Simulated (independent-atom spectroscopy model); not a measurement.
Simulated: specular X-ray reflectivity by Parratt recursion with Névot-Croce roughness and Henke factors; no beam divergence or background; θ is the grazing angle of incidence, not 2θ. Photon energy 10000 eV (λ = 1.2398 Å).

Question: A film of AlN lies on SrTiO₃ (density 5.12 g/cm³, roughness 0.52 nm). What thickness, density and surface roughness give this curve?

| θ (°) | log₁₀ R |
| --- | --- |
| 0.1 | -0.01 |
| 0.15 | -0.01 |
| 0.2 | -0.02 |
| 0.25 | -0.22 |
| 0.3 | -2.35 |
| 0.35 | -2.92 |
| 0.4 | -2.38 |
| 0.45 | -2.32 |
| 0.5 | -2.40 |
| 0.55 | -2.57 |
| 0.6 | -2.81 |
| 0.65 | -3.15 |
| 0.7 | -3.63 |
| 0.75 | -4.37 |
| 0.8 | -4.85 |
| 0.85 | -4.28 |
| 0.9 | -4.02 |
| 0.95 | -3.94 |
| 1 | -3.97 |
| 1.05 | -4.09 |
| 1.1 | -4.29 |
| 1.15 | -4.60 |
| 1.2 | -5.06 |
| 1.25 | -5.83 |
| 1.3 | -6.12 |
| 1.35 | -5.52 |
| 1.4 | -5.26 |
| 1.45 | -5.17 |
| 1.5 | -5.19 |
| 1.55 | -5.30 |
| 1.6 | -5.50 |
| 1.65 | -5.81 |
| 1.7 | -6.28 |
| 1.75 | -7.13 |
| 1.8 | -7.47 |
| 1.85 | -6.73 |
| 1.9 | -6.46 |
| 1.95 | -6.37 |
| 2 | -6.40 |
| 2.05 | -6.51 |

Answer: The curve was made with thickness 7.05 nm, density 2.89 g/cm³ and roughness 0.56 nm. In a fit the fringe spacing fixes the thickness, the fringe contrast the density (the film is lighter than the substrate, whose critical angle can dominate), and the decay at high angle the roughness. Three successive clear minima on this grid, from 0.8° to 1.8°, give λ/(2Δsin θ) ≈ 7.1 nm without a refraction correction.
